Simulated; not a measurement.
ZnRhF6: settings compared

Input:

```yaml
crystal:
  lattice:
    - [2.452899, 4.24854, 0.0]
    - [-2.452899, 4.24854, 0.0]
    - [0.0, -2.83236, 4.52258]
  atoms:
    - { symbol: F, position: [0.244, 0.624, 0.775] }
    - { symbol: F, position: [0.907, 0.244, 0.775] }
    - { symbol: F, position: [0.624, 0.907, 0.775] }
    - { symbol: F, position: [0.756, 0.376, 0.225] }
    - { symbol: F, position: [0.093, 0.756, 0.225] }
    - { symbol: F, position: [0.376, 0.093, 0.225] }
    - { symbol: Rh, position: [0.0, 0.0, 0.0] }
    - { symbol: Zn, position: [0.5, 0.5, 0.5] }
  symmetry: { tolerance: 0.0003 }
kpoints:
  mp_grid: { grid: [5, 5, 5], shift: [0, 0, 0] }
magnetization:
  spin_polarized: false
scf:
  occupations: { method: fermi_dirac, width: 0.0139 }
hamiltonian:
  pseudopotentials: { kind: paw }
  xc: r2scan
basis:
  ecutwfc: 500
output:
  forces: true
  stress: true
  eigenvalues: true
```

The command:

```bash
dft run input.yaml --threads 1 --pin off --max-ram 2560MiB --backend cpu --events-out ev --progress --plain --runs-dir out
```

Origin of the cell: a known structure type with other elements, at an estimated volume, so it need not be a known compound.

Output of this run (shortened):

```
Warning: crystal.lattice misses the space group found at crystal.symmetry.tolerance 3.0e-4 in a digit that the deck types, which is why this is a warning: making the lattice exact moves one o […]
Pseudopotentials: kind: paw
Pseudopotential: F, paw, valence charge 7, recommended cutoff 500 eV (meta_gga), F.paw
Pseudopotential: Rh, paw, valence charge 17, recommended cutoff 500 eV (meta_gga), Rh.paw
Pseudopotential: Zn, paw, valence charge 12, recommended cutoff 500 eV (meta_gga), Zn.paw
Functional definition: r2SCAN
  exchange = r2scan_x(k0 = k0, k1 = k1, a1 = a1)
  correlation = r2scan_c
Crystal: 8 atoms, lattice volume = 94.262 Å³
Basis set: ecut = 500 eV, 2375 PW (Γ), exchange–correlation on 144×144×160 points (64 copies of the dense FFT grid, shifted against one another)
Bands: 44, of which v1, the nominal top of the filled ones, is band 36 counted from 1 (35 counted from 0)
[… 12 lines left out …]
Initial density: superposition of atomic densities (neutral atoms: chi_scale 0, normalization atom), corrected by the library's trained network
Functional: x = r2scan, c = r2scan; τ floored in thin density (d = 2e-4 eV/Å³)
SCF iter   1: F=—  HF=-14597.508188 eV  Δρ=2.05e-2  dr2=3.13e-1  dr2_τ=3.83e-1
SCF iter   2: F=—  HF=-14597.606543 eV  Δρ=2.18e-2  dr2=2.80e-1  dr2_τ=9.65e-3  defer=66
SCF iter   3: F=—  HF=-14597.583976 eV  Δρ=1.24e-2  dr2=2.03e-1  dr2_τ=3.08e-3  defer=66
SCF iter   4: F=—  HF=-14597.577194 eV  Δρ=1.18e-2  dr2=1.74e-1  dr2_τ=2.55e-3  defer=66
SCF iter   5: F=—  HF=-14597.566997 eV  Δρ=1.35e-2  dr2=1.15e-1  dr2_τ=3.50e-3  defer=66
[… 2 lines left out …]
SCF iter   8: F=—  HF=-14597.542014 eV  Δρ=1.30e-3  dr2=1.17e-3  dr2_τ=3.57e-5  defer=68
SCF iter   9: F=—  HF=-14597.541703 eV  Δρ=5.64e-4  dr2=1.07e-4  dr2_τ=8.05e-6  defer=68
SCF iter  10: F=—  HF=-14597.541702 eV  Δρ=4.08e-5  dr2=1.03e-6  dr2_τ=1.28e-7  defer=68
SCF iter  11: F=—  HF=-14597.541702 eV  Δρ=1.94e-5  dr2=1.12e-7  dr2_τ=1.25e-8  defer=68
SCF iter  12: F=-14597.541702 eV  HF=-14597.541702 eV  Δρ=6.36e-6  dr2=1.20e-8  dr2_τ=1.19e-9
SCF 1 converged in 12 iterations: F = -14597.541702 eV  dr2 = 1.20e-8
SCF converged after 12 iterations
Free energy (F): -14597.541702 eV
Harris-Foulkes:  -14597.541702 eV  (|F-HF|=8.83e-9)
Internal energy: -14597.530640 eV  (E = F + TS)
E sigma→0 (E₀):  -14597.536171 eV
Entropy (-TS):   -0.011061 eV (-1.383 meV/atom)
Fermi energy:    4.868850 eV
--- Per-component energies (eV) ---
  E_band       = -626.904847
  E_kinetic    = 1949.827715
  E_local      = -8227.183658  (includes V_loc(G=0)·N_el)
  E_nonlocal   = 1421.047728
  E_hartree    = 3162.807738
  E_xc         = -810.441105
  E_vxc        = -1054.728309  (∫ρ·V_xc dr)
  E_paw        = -6680.943790  (= ΣΔE_a)
  E_vpaw       = -1114.865019  (= ΣTr[D̂ρ^β])
  E_aug_tail   = 0.006526  (compensation charges beyond the density's cutoff)
  E_vtau       = 73.376433  (kinetic-family band-sum trace: ∫τ·v_τ [+ j·A + Jᵃ·Aᵃ] dr)
  E_ewald      = -5411.910868
  E_core_change = -0.740927  (= ΣΔE_core)
  E_smearing   = -0.011061  (= −TS)
  Σ components = -14597.541702   (vs F -14597.541702, Δ=0.00e0)
--- Forces (eV/Å), atoms counted from 1 ---
  atom   1  F      2.002925     0.226807    -1.786920
[… 2 lines left out …]
  atom   4  F     -2.002925    -0.226807     1.786920
  atom   5  F      1.197883    -1.621180     1.786920
  atom   6  F      0.805042     1.847987     1.786920
  atom   7  Rh     0.000000     0.000000     0.000000
  atom   8  Zn    -0.000000     0.000000     0.000000
  max |Σ_I F_I| component: 2.22e-16 eV/Å
--- Stress (GPa, compression-positive) ---
       13.708784       0.000004      -0.000000
       -0.000004      13.708784      -0.000000
       -0.000000      -0.000000      12.855219
  P = ⅓ Tr σ = 13.4243 GPa (134.243 kbar)
```

The same input was run again with these changes:

1. `hamiltonian.hubbard` default → { sites: [{ species: Rh, l: d, u_eff: 6.0 }], double_counting: amf }
2. `scf.mixing.algorithm` default → anderson; `scf.mixing.beta` default → 0.9; `scf.mixing.ndim` default → 16
3. `kpoints.mp_grid.grid` [5, 5, 5] → [3, 3, 3]; `scf.algorithm` default → density_mixing
4. `scf.occupations` { method: fermi_dirac, width: 0.0139 } → { method: fixed }; `scf.max_iter` default → 50

```json
{"run": "base", "end": "converged", "SCF iterations": "12", "P (GPa)": "13.42", "max force component (eV/Å)": "2.003", "moment (μB)": "–", "ΔE(σ→0) (meV/atom)": "0"}
{"run": "1", "end": "converged", "SCF iterations": "23", "P (GPa)": "14.61", "max force component (eV/Å)": "2.133", "moment (μB)": "–", "ΔE(σ→0) (meV/atom)": "–"}
{"run": "2", "end": "converged", "SCF iterations": "11", "P (GPa)": "13.42", "max force component (eV/Å)": "2.003", "moment (μB)": "–", "ΔE(σ→0) (meV/atom)": "0.00"}
{"run": "3", "end": "converged", "SCF iterations": "12", "P (GPa)": "13.45", "max force component (eV/Å)": "2.006", "moment (μB)": "–", "ΔE(σ→0) (meV/atom)": "0.96"}
{"run": "4", "end": "input refused", "SCF iterations": "0", "P (GPa)": "–", "max force component (eV/Å)": "–", "moment (μB)": "–", "ΔE(σ→0) (meV/atom)": "–"}
```

Energies are compared only where functional, datasets, charge and starting cell are the same.

Caveats of the base run: no moments, though an odd count or open d shells may carry them; the k mesh is coarse if the cell is a metal.

The base run took 8.7 s of wall time on 1 CPU thread(s) of a shared host, from the program's own first density.
